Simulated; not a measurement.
Step by step: ThSiAu, atoms 1, 3 slide by one cell vector c

All numbers below come from DFT, r2SCAN, PAW with the program's default frozen-core files, scalar-relativistic.

Command: `dft run input.yaml --threads 4 --pin off --max-ram 6144MiB --backend cpu --events-out ev --progress --plain --runs-dir out` The run took 11 min on 4 threads of Arm Neoverse V1, with other jobs on the host, peak memory 1.3 GiB.

```yaml
crystal:
  lattice:
    - [4.26, 0.0, 0.0]
    - [-2.13, 3.6892682201, 0.0]
    - [0.0, 0.0, 4.164]
  atoms:
    - { symbol: Th, position: [0.0, 0.0, 0.0] }
    - { symbol: Si, position: [0.3333333333, 0.6666666667, 0.5] }
    - { symbol: Au, position: [0.6666666667, 0.3333333333, 0.5] }
kpoints:
  mp_grid: { grid: [6, 6, 6] }
scf:
  occupations: { method: fermi_dirac, width: 0.05 }
hamiltonian:
  xc: r2scan
  pseudopotentials: { kind: paw }
output:
  forces: true
neb:
  images: 3
  f_tol: 0.05
  max_iterations: 40
  relax_end_points: true
  final_atoms:
    - { symbol: Th, position: [0.0, 0.0, 1.0] }
    - { symbol: Si, position: [0.3333333333, 0.6666666667, 0.5] }
    - { symbol: Au, position: [0.6666666667, 0.3333333333, 1.5] }
```

Spin–orbit coupling is left out, though it moves levels of the heavy atoms by tenths of an eV or more.

The cell comes from COD entry 1510298, which wasn't checked; take it as a given geometry.

Energies of the images in meV per cell, from the first image of the last iteration (-27049.6765 eV):

| iteration | image 0 | image 1 | image 2 | image 3 | image 4 |
| --- | --- | --- | --- | --- | --- |
| 0 | 0 | 1716 | 4840 | 1716 | 0 |
| 1 | 0 | 1425 | 4840 | 1425 | 0 |

**Question.** Give the energy profile of the last iteration and its highest point.

**Answer.** 0, 1466, 4840, 1466, 0 meV; the highest image, number 2, lies 4840 meV over the first. All periodic images of the moving atoms move together, so this isn't the barrier of a lone defect. With so few images, further maxima between them can be missed.

**Question.** What are the positions (Å) and forces (eV/Å) of that image?

**Answer.** 
```
Th    0.0000    0.0000    2.0820     0.000   0.000   0.000
Si    0.0000    2.4595    2.0820     0.000   0.000   0.000
Au    2.1300    1.2298    4.1640     0.000   0.000   0.000
```
